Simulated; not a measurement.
Input file:

```yaml
crystal:
  lattice:
    - [3.8565552116, 0.0, 0.0]
    - [0.0, 3.8565552116, 0.0]
    - [0.0, 0.0, 3.8565552116]
  atoms:
    - { symbol: Mn, position: [0.0, 0.5, 0.5], spin: 3.81 }
    - { symbol: Mn, position: [0.5, 0.0, 0.5], spin: 3.81 }
    - { symbol: Mn, position: [0.5, 0.5, 0.0], spin: 3.81 }
    - { symbol: Pd, position: [0.0, 0.0, 0.0], spin: 0.38 }
basis:
  ecutwfc: 420
kpoints:
  mp_grid: { grid: [12, 12, 12] }
hamiltonian:
  xc: pbe
scf:
  occupations: { method: gaussian, width: 0.1 }
output:
  forces: true
  stress: true
  eigenvalues: true
  populations: true
magnetization:
  spin_polarized: true
```

It can be run as
```bash
dft run input.yaml --threads 1 --pin off --backend cpu --events-out ev --progress --plain --runs-dir out  # memory cap (--max-ram) not shown
```

Level of theory: DFT PBE, scalar-relativistic, plane waves, PAW.

From the run's log, abridged (iterations and final results):

```
SCF iter   1: F=—  HF=-18680.078547 eV  |F-HF|=—  |Δ(HF+E_count)|=         —  Δρ=2.78e-1 (↑2.34e-1 ↓2.78e-1) dr2=2.01e2  dr2_m=9.49e0  M=5.139 μB ∫|m|=6.198 μB  β_m=0.30  ethr=3.10e-3  ⟨swp⟩=6.0  Hψ=24400  notcnv=0  defer=32
Mixer restart at iter 1: flushing history
spin=Collinear: Kerker preconditioning applied to the charge; magnetization (m = ρ↑ − ρ↓) channel mixes plain (no charge-response kernel on spin).
SCF iter   2: F=—  HF=-18668.610540 eV  |F-HF|=—  |Δ(HF+E_count)|=    1.15e1  Δρ=3.31e-2 (↑2.63e-2 ↓3.31e-2) dr2=1.88e0  dr2_m=7.33e-2  M=9.784 μB ∫|m|=9.871 μB  β_m=0.30  ethr=3.10e-3  ⟨swp⟩=4.0  Hψ=19347  notcnv=0  defer=682
SCF iter   3: F=—  HF=-18668.424026 eV  |F-HF|=—  |Δ(HF+E_count)|=   1.87e-1  Δρ=4.13e-2 (↑4.13e-2 ↓3.44e-2) dr2=9.83e-1  dr2_m=5.54e-1  M=10.841 μB ∫|m|=10.914 μB  β_m=0.65  ethr=2.99e-3  ⟨swp⟩=2.2  Hψ=10439  notcnv=0  defer=632
SCF iter   4: F=—  HF=-18668.405226 eV  |F-HF|=—  |Δ(HF+E_count)|=   1.88e-2  Δρ=2.84e-2 (↑2.84e-2 ↓1.80e-2) dr2=3.97e-1  dr2_m=2.38e-1  M=11.079 μB ∫|m|=11.179 μB  β_m=0.83  ethr=1.56e-3  ⟨swp⟩=2.4  Hψ=13856  notcnv=0  defer=632
SCF iter   5: F=—  HF=-18668.333940 eV  |F-HF|=—  |Δ(HF+E_count)|=   7.13e-2  Δρ=4.68e-3 (↑3.04e-3 ↓4.68e-3) dr2=1.26e-2  dr2_m=5.80e-3  M=11.072 μB ∫|m|=11.220 μB  β_m=0.91  ethr=6.31e-4  ⟨swp⟩=2.1  Hψ=14234  notcnv=0  defer=624
SCF iter   6: F=—  HF=-18668.337077 eV  |F-HF|=—  |Δ(HF+E_count)|=         —  Δρ=1.91e-3 (↑1.10e-3 ↓1.91e-3) dr2=1.53e-3  dr2_m=8.68e-4  M=11.118 μB ∫|m|=11.286 μB  β_m=0.91  ethr=2.01e-5  ⟨swp⟩=2.0  Hψ=11922  notcnv=0  defer=623
Mixer restart at iter 6: flushing history
SCF iter   7: F=—  HF=-18668.337595 eV  |F-HF|=—  |Δ(HF+E_count)|=   5.18e-4  Δρ=8.19e-4 (↑6.07e-4 ↓8.19e-4) dr2=8.44e-4  dr2_m=4.84e-5  M=11.116 μB ∫|m|=11.287 μB  β_m=0.96  ethr=2.43e-6  ⟨swp⟩=2.0  Hψ=12169  notcnv=0  defer=623
SCF iter   8: F=—  HF=-18668.337828 eV  |F-HF|=—  |Δ(HF+E_count)|=   2.33e-4  Δρ=1.29e-3 (↑1.29e-3 ↓3.73e-4) dr2=4.83e-4  dr2_m=2.62e-4  M=11.133 μB ∫|m|=11.306 μB  β_m=0.80  ethr=1.34e-6  ⟨swp⟩=2.0  Hψ=12078  notcnv=0  defer=623
SCF iter   9: F=—  HF=-18668.337653 eV  |F-HF|=—  |Δ(HF+E_count)|=   1.75e-4  Δρ=1.42e-4 (↑1.42e-4 ↓1.21e-4) dr2=1.98e-5  dr2_m=2.86e-6  M=11.128 μB ∫|m|=11.301 μB  β_m=0.88  ethr=7.67e-7  ⟨swp⟩=2.1  Hψ=10943  notcnv=0  defer=623
SCF iter  10: F=—  HF=-18668.337650 eV  |F-HF|=—  |Δ(HF+E_count)|=   3.52e-6  Δρ=9.71e-5 (↑8.13e-5 ↓9.71e-5) dr2=1.67e-5  dr2_m=4.18e-7  M=11.128 μB ∫|m|=11.302 μB  β_m=0.92  ethr=3.14e-8  ⟨swp⟩=2.2  Hψ=10919  notcnv=0  defer=623
SCF iter  11: F=—  HF=-18668.337650 eV  |F-HF|=—  |Δ(HF+E_count)|=   1.83e-7  Δρ=5.20e-5 (↑5.20e-5 ↓2.51e-5) dr2=1.81e-6  dr2_m=2.67e-7  M=11.127 μB ∫|m|=11.300 μB  β_m=0.96  ethr=2.66e-8  ⟨swp⟩=2.0  Hψ=10258  notcnv=0  defer=623
SCF iter  12: F=—  HF=-18668.337650 eV  |F-HF|=—  |Δ(HF+E_count)|=   1.51e-7  Δρ=1.23e-5 (↑1.23e-5 ↓9.68e-6) dr2=2.82e-7  dr2_m=8.96e-9  M=11.127 μB ∫|m|=11.301 μB  β_m=0.98  ethr=2.88e-9  ⟨swp⟩=2.3  Hψ=10399  notcnv=0  defer=623
SCF iter  13: F=—  HF=-18668.337650 eV  |F-HF|=—  |Δ(HF+E_count)|=   1.03e-8  Δρ=4.05e-6 (↑4.05e-6 ↓2.32e-6) dr2=2.78e-8  dr2_m=1.23e-9  M=11.127 μB ∫|m|=11.301 μB  β_m=0.99  ethr=4.48e-10  ⟨swp⟩=2.1  Hψ=9383  notcnv=0  defer=623
SCF iter  14: F=-18668.337650 eV  HF=-18668.337650 eV  |F-HF|=3.69e-9  |Δ(HF+E_count)|=   4.51e-9  Δρ=1.46e-6 (↑1.09e-6 ↓1.46e-6) dr2=4.09e-9  dr2_m=2.10e-10  M=11.127 μB ∫|m|=11.301 μB  ethr=4.42e-11  ⟨swp⟩=8.7  Hψ=32905  notcnv=0
SCF 1 converged in 14 iterations: F = -18668.337650 eV  dr2 = 4.09e-9
Initial density: read from a saved state, or passed on in memory by an earlier SCF of this step, an earlier step, the calling program or the single point that the run made first
Starting moments: Σ|m| = 11.81 μB on 4 of 4 sites; this step starts from the density that it was given
Initial wavefunctions: those read from a saved state, or passed on in memory by an earlier step or the calling program
SCF iter   1: F=—  HF=-18668.337650 eV  |F-HF|=—  |Δ(HF+E_count)|=         —  Δρ=1.46e-6 (↑1.09e-6 ↓1.46e-6) dr2=4.10e-9  dr2_m=2.10e-10  M=11.127 μB ∫|m|=11.301 μB  ethr=6.50e-12  ⟨swp⟩=1.0  Hψ=31989  notcnv=0
spin=Collinear: Kerker preconditioning applied to the charge; magnetization (m = ρ↑ − ρ↓) channel mixes plain (no charge-response kernel on spin).
SCF iter   2: F=—  HF=-18668.337650 eV  |F-HF|=—  |Δ(HF+E_count)|=   1.70e-8  Δρ=7.28e-6 (↑5.01e-6 ↓7.28e-6) dr2=1.34e-7  dr2_m=7.54e-10  M=11.127 μB ∫|m|=11.301 μB  β_m=0.30  ethr=6.50e-12  ⟨swp⟩=4.3  Hψ=17979  notcnv=0
SCF iter   3: F=-18668.337650 eV  HF=-18668.337650 eV  |F-HF|=6.20e-9  |Δ(HF+E_count)|=   1.64e-8  Δρ=1.57e-6 (↑1.57e-6 ↓1.26e-6) dr2=6.72e-9  dr2_m=1.48e-10  M=11.127 μB ∫|m|=11.301 μB  ethr=6.50e-12  ⟨swp⟩=1.0  Hψ=22451  notcnv=0
SCF 2 converged in 3 iterations: F = -18668.337650 eV  dr2 = 6.72e-9
WARN: the run takes no state from an SCF towards the filling of the open d shells in which the orbitals that avoid the neighbouring atoms hold both spins ahead of the others, with the run's symmetry operations kept: the memory left no room for the minimisation of its SCF, so that no field was tried
WARN: an SCF from ferrimagnetic starting moments (-3.81, 3.81, 3.81, 0.38 Bohr magnetons, atom by atom) was not made, by what the run has read of turns of its moments that order reads lower: the deck asks for what bars it, or types moments that do (magnetization.spin_polarized, in the input reference, names some of the keys), or the run goes by scf.lower_state_search: light, the default, which as a rule tries one only behind a close that has lost an order of both signs, or on which an open d or half-filled 4f shell of a PAW file has lost a moment that was set nearer to Hund's than to what is left; or, under a Hubbard U, one that names an f shell that the input leaves bare beside given moment ...
SCF converged after 14 iterations
Magnetization: 11.1274 μB (37.0637 up, 25.9363 down)
Absolute magnetization: 11.3023 μB (∫|ρ↑−ρ↓|, with the PAW one-centre terms)
Spin contamination: 0.1853 ħ² per cell (⟨S²⟩ above its minimum at these occupations)
Per-site moments (μB) at R_I (Å): [(3.50099522, 1.12488599), (3.50099522, 1.12488599), (3.50099522, 1.12488599), (0.35067818, 1.12488599)]
Free energy (F): -18668.337650 eV
Harris-Foulkes:  -18668.337650 eV  (|F-HF|=3.69e-9)
Internal energy: -18668.311699 eV  (E = F + TS)
E sigma→0 (E₀):  -18668.324675 eV
Entropy (-TS):   -0.025951 eV (-6.488 meV/atom)
Fermi energy:    16.410445 eV
--- Per-component energies (eV) ---
  E_band       = -838.728778
  E_kinetic    = 1420.545078
  E_local      = -7383.855865  (includes V_loc(G=0)·N_el)
  E_nonlocal   = 958.057904
  E_hartree    = 3025.547356
  E_xc         = -506.870845
  E_vxc        = -644.282441  (∫ρ·V_xc dr)
  E_paw        = -7660.155295  (= ΣΔE_a)
  E_vpaw       = -1240.291580  (= ΣTr[D̂ρ^β])
  E_aug_tail   = 0.000193  (compensation charges beyond the density's cutoff)
  E_ewald      = -8521.580224
  E_smearing   = -0.025951  (= −TS)
--- Forces (eV/Å), atoms counted from 1 ---
  atom   1  Mn     0.00000000     0.00000000     0.00000000
  atom   2  Mn     0.00000000     0.00000000     0.00000000
  atom   3  Mn     0.00000000     0.00000000     0.00000000
  atom   4  Pd     0.00000000     0.00000000     0.00000000
--- Stress (GPa, compression-positive) ---
        3.781111       0.000000       0.000000
        0.000000       3.781111       0.000000
        0.000000       0.000000       3.781111
  P = ⅓ Tr σ = 3.7811 GPa (37.811 kbar)
--- Band table (eV; the first three rows and the last of 168) ---
  k-point 0 ↑: bands = ["-68.4429", "-64.0753", "-64.0298", "-64.0298", "-34.1661", "-34.1661", "-34.1661", "-32.8870", "-32.8870", "-32.8870", "-32.8012", "-32.8012", "-32.8012", "-32.6901", "-32.6901", "-32.6901", "8.4782", "11.1664", "11.1664", "11.8823", "11.8823", "11.8823", "12.0439", "14.0131", "14.0131", "14.0131", "15.1079", "15.1079", "15.9614", "16.0201", "16.0201", "16.2990", "16.2990", "16.2990", "16.3457", "16.3457", "16.3457", "18.3915", "18.3915", "18.3915", "24.7992", "25.1328", "25.1328", "28.0540", "28.0540"]
  k-point 1 ↑: bands = ["-68.4429", "-64.0746", "-64.0305", "-64.0298", "-34.1658", "-34.1658", "-34.1657", "-32.8855", "-32.8855", "-32.8847", "-32.8017", "-32.8017", "-32.8014", "-32.6935", "-32.6915", "-32.6915", "8.5583", "11.2060", "11.2071", "11.9082", "11.9152", "11.9152", "12.0776", "13.9782", "14.0374", "14.0374", "15.0690", "15.1200", "15.9260", "15.9731", "15.9983", "16.0535", "16.0535", "16.2724", "16.2724", "16.2991", "16.3458", "18.0150", "18.7200", "18.7200", "24.8856", "25.1363", "25.5385", "27.8769", "27.9723"]
  k-point 2 ↑: bands = ["-68.4429", "-64.0726", "-64.0325", "-64.0298", "-34.1647", "-34.1647", "-34.1644", "-32.8813", "-32.8813", "-32.8779", "-32.8031", "-32.8031", "-32.8018", "-32.7034", "-32.6955", "-32.6955", "8.7952", "11.3117", "11.3228", "11.9836", "12.0130", "12.0130", "12.1756", "13.8783", "14.1071", "14.1071", "14.9557", "15.1549", "15.5227", "15.5227", "15.8102", "15.8371", "15.9506", "16.1165", "16.1165", "16.2993", "16.3460", "17.1374", "19.4480", "19.4480", "24.9398", "25.1493", "26.6969", "27.4411", "27.4648"]
  k-point 83 ↓: bands = ["-68.0991", "-60.2487", "-60.2487", "-60.2487", "-33.8187", "-33.8187", "-33.8187", "-29.2707", "-29.1616", "-29.1616", "-29.1616", "-28.9909", "-28.9909", "-28.9821", "-28.9821", "-28.9821", "12.0999", "12.0999", "12.0999", "13.5755", "13.8736", "13.8736", "16.2272", "16.2272", "16.2272", "16.4492", "16.6683", "16.6683", "16.6683", "17.4808", "17.4808", "17.4808", "18.9911", "18.9911", "18.9911", "19.0291", "19.0291", "19.7608", "19.7608", "19.7608", "23.6478", "24.0234", "24.0234", "24.0234", "33.5662"]
--- Löwdin populations: 4 sites ---
  site symbol q [e]    m [muB]
     0     Mn     14.8618     3.6538
     1     Mn     14.8618     3.6538
     2     Mn     14.8618     3.6538
     3     Pd     17.3168     0.3646
  spilling = 0.017427 (of n_electrons = 63.000000)
```

The run converged.

The state reached may not be the lowest one. The program reads another magnetic order as possibly lower. Only parallel moments were tried here.

The PBE single point behind this (4 atoms in its input) took 52 s of wall time on one thread (processor not recorded). The program was a development build.
